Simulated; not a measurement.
Input file for the program:

Input:
```yaml
crystal:
  lattice:
    - [4.2168304718, 0.0, 0.0]
    - [-2.1084152359, 3.6518823121, 0.0]
    - [0.0, 0.0, 2.6903566034]
  atoms:
    - { symbol: Pd, position: [0.0, 0.0, 0.0] }
    - { symbol: Li, position: [0.3333333333, 0.6666666667, 0.5] }
    - { symbol: Li, position: [0.6666666667, 0.3333333333, 0.5] }
kpoints:
  mp_grid: { grid: [11, 11, 15] }
  band_path:
    path:
      - [[0.0, 0.0, 0.0], [0.5, 0.0, 0.0], [0.3333333333, 0.3333333333, 0.0], [0.0, 0.0, 0.0], [0.0, 0.0, 0.5], [0.5, 0.0, 0.5], [0.3333333333, 0.3333333333, 0.5], [0.0, 0.0, 0.5]]  # Γ-M-K-Γ-A-L-H-A
      - [[0.5, 0.0, 0.5], [0.5, 0.0, 0.0]]  # L-M
      - [[0.3333333333, 0.3333333333, 0.5], [0.3333333333, 0.3333333333, 0.0]]  # H-K
    npoints: 12
hamiltonian:
  xc: r2scan
  pseudopotentials: { kind: paw }
scf:
  n_extra_bands: 8
  convergence: { dr2_threshold: 0.0000000001 }
  occupations: { method: gaussian, width: 0.1 }
checkpoint: { write: metal.run }
output:
  forces: true
  stress: true
  eigenvalues: true
  cutoff_correction: 700 eV
  dos:
    e_range: [-15.0, 12.0]
    de: 0.05
    nscf_kmesh: { grid: [17, 17, 23] }
    projected: { site_lists: { cell: [Li, Pd] } }
```

Output (shortened):

```
Pseudopotential: Pd, paw, valence charge 18
Pseudopotential: Li, paw, valence charge 3
Functional definition: r2SCAN
Crystal: 3 atoms, lattice volume = 41.430 Å³
Basis set: ecut = 500 eV, 1023 PW (Γ), exchange–correlation on 128×128×80 points (64 copies of the dense FFT grid, shifted against one another)
Bands: 20, of which v1, the nominal top of the filled ones, is band 12 counted from 1 (11 counted from 0)
Symmetry: 24 space group operations
Space group: P6/mmm (ITA 191), of the structure as read, at distance tolerance 3.5e-5 Å
k-points: 128 of 1815
SCF iter   1: F=—  HF=-7397.003044 eV  |F-HF|=—  |Δ(HF+E_count)|=         —  Δρ=1.13e-2  dr2=6.29e-2  dr2_τ=1.58e-2  ethr=1.77e-3  ⟨swp⟩=5.3  Hψ=11887  notcnv=0  defer=122
preconditioner: auto → none
SCF iter   2: F=—  HF=-7397.048316 eV  |F-HF|=—  |Δ(HF+E_count)|=   4.53e-2  Δρ=5.29e-3  dr2=7.93e-3  dr2_τ=1.01e-3  ethr=2.62e-4  ⟨swp⟩=2.9  Hψ=5282  notcnv=0  defer=239
SCF iter   3: F=—  HF=-7397.047254 eV  |F-HF|=—  |Δ(HF+E_count)|=   1.06e-3  Δρ=1.45e-3  dr2=1.03e-3  dr2_τ=7.91e-5  ethr=3.30e-5  ⟨swp⟩=2.1  Hψ=3864  notcnv=0  defer=239
SCF iter   4: F=—  HF=-7397.047287 eV  |F-HF|=—  |Δ(HF+E_count)|=   3.30e-5  Δρ=4.66e-4  dr2=1.33e-4  dr2_τ=7.59e-6  ethr=4.28e-6  ⟨swp⟩=2.3  Hψ=3013  notcnv=0  defer=239
SCF iter   5: F=—  HF=-7397.047278 eV  |F-HF|=—  |Δ(HF+E_count)|=   9.12e-6  Δρ=7.74e-5  dr2=3.66e-6  dr2_τ=5.46e-7  ethr=5.55e-7  ⟨swp⟩=1.9  Hψ=2733  notcnv=0  defer=239
SCF iter   6: F=—  HF=-7397.047285 eV  |F-HF|=—  |Δ(HF+E_count)|=   7.20e-6  Δρ=2.89e-5  dr2=5.21e-7  dr2_τ=2.24e-8  ethr=1.52e-8  ⟨swp⟩=2.5  Hψ=3491  notcnv=0  defer=239
SCF iter   7: F=—  HF=-7397.047284 eV  |F-HF|=—  |Δ(HF+E_count)|=   1.17e-6  Δρ=9.37e-6  dr2=8.25e-8  dr2_τ=2.07e-9  ethr=2.17e-9  ⟨swp⟩=2.1  Hψ=3112  notcnv=0  defer=239
SCF iter   8: F=—  HF=-7397.047284 eV  |F-HF|=—  |Δ(HF+E_count)|=   2.72e-8  Δρ=7.03e-7  dr2=3.85e-10  dr2_τ=1.08e-11  ethr=3.44e-10  ⟨swp⟩=2.0  Hψ=3039  notcnv=0  defer=239
SCF iter   9: F=-7397.047284 eV  HF=-7397.047284 eV  |F-HF|=1.82e-12  |Δ(HF+E_count)|=  2.64e-10  Δρ=1.15e-7  dr2=6.34e-12  dr2_τ=9.34e-13  ethr=1.00e-12  ⟨swp⟩=8.7  Hψ=9536  notcnv=0
SCF 1 converged in 9 iterations: F = -7397.047284 eV  dr2 = 6.34e-12
NSCF: frozen V_eff on 111 k-points
NSCF: frozen V_eff on 396 k-points
SCF converged after 9 iterations
Free energy (F): -7397.047284 eV
Harris-Foulkes:  -7397.047284 eV  (|F-HF|=1.82e-12)
Internal energy: -7397.044550 eV  (E = F + TS)
E sigma→0 (E₀):  -7397.045917 eV
Entropy (-TS):   -0.002734 eV (-0.911 meV/atom)
Estimated correction to a cutoff of 700 eV: -0.005334 eV
Fermi energy:    8.592470 eV
--- Per-component energies (eV) ---
  E_band       = -495.241357
  E_kinetic    = 562.458377
  E_local      = -3051.905484  (includes V_loc(G=0)·N_el)
  E_nonlocal   = 150.264952
  E_hartree    = 1234.508020
  E_xc         = -181.554640
  E_vxc        = -264.330441  (∫ρ·V_xc dr)
  E_paw        = -3816.208622  (= ΣΔE_a)
  E_vpaw       = -380.730373  (= ΣTr[D̂ρ^β])
  E_aug_tail   = -0.000087  (compensation charges beyond the density's cutoff)
  E_vtau       = 19.985777  (kinetic-family band-sum trace: ∫τ·v_τ [+ j·A + Jᵃ·Aᵃ] dr)
  E_ewald      = -2294.154980
  E_core_change = -0.452087  (= ΣΔE_core)
  E_smearing   = -0.002734  (= −TS)
  E_closure    =  0.000000  (closes the sum)
  Σ components = -7397.047284   (vs F -7397.047284, Δ=0.00e0)
  [band-id]    e_kinetic+e_local+e_nonlocal+2·e_hartree+e_vxc+e_vpaw+e_augmentation_tail+e_vtau = -495.241239   (vs E_band -495.241357, Δ=1.18e-4)
--- Forces (eV/Å), atoms counted from 1 ---
  atom   1  Pd     0.00000000     0.00000000     0.00000000
  atom   2  Li     0.00000000     0.00000000     0.00000000
  atom   3  Li     0.00000000     0.00000000     0.00000000
  max |Σ_I F_I| component: 2.31e-18 eV/Å
--- Stress (GPa, compression-positive) ---
       -0.002686       0.000000       0.000000
        0.000000      -0.002686       0.000000
        0.000000       0.000000       0.000884
  P = ⅓ Tr σ = -0.0015 GPa (-0.015 kbar)
--- Band table (eV; the first three rows and the last of 128) ---
  k-point 0: bands = ["-77.7727", "-42.6654", "-42.6654", "-42.5373", "-38.9099", "-38.8149", "3.0648", "4.6700", "5.4138", "5.4138", "7.4302", "7.4302", "12.9081", "12.9081", "14.6181", "14.6181", "18.4009", "19.6119", "21.2235", "27.7474"]
  k-point 1: bands = ["-77.7716", "-42.6642", "-42.6642", "-42.5503", "-38.9087", "-38.8140", "3.1707", "4.7518", "5.4486", "5.4486", "7.2801", "7.2801", "13.1369", "13.1369", "14.6539", "14.6539", "18.3163", "19.1763", "21.0332", "28.5750"]
  k-point 2: bands = ["-77.7683", "-42.6606", "-42.6606", "-42.5867", "-38.9052", "-38.8114", "3.4643", "5.0087", "5.5484", "5.5484", "6.9018", "6.9018", "13.7555", "13.7555", "14.7610", "14.7610", "17.9544", "18.0844", "20.8929", "28.6915"]
  k-point 127: bands = ["-77.7460", "-42.8282", "-42.6374", "-42.6371", "-38.8429", "-38.8336", "4.8364", "4.8758", "6.1697", "6.3381", "7.3728", "10.0261", "10.4522", "11.4555", "14.4984", "16.0758", "16.1146", "20.6758", "22.6390", "23.8111"]
```

Cost: roughly 70 core-seconds on shared cores.

The workflow started from an entry of the Crystallography Open Database (COD). Whether it is the stable phase at ambient conditions was not checked. The r²SCAN relaxation kept the symmetry of its start; whether a distortion lowers the energy is not shown. The run is not spin-polarised. Scalar-relativistic: spin–orbit coupling is off unless named, which matters more the heavier the elements.

Potentials: the later of the program's two PAW sets.

The program is a plane-wave DFT code.
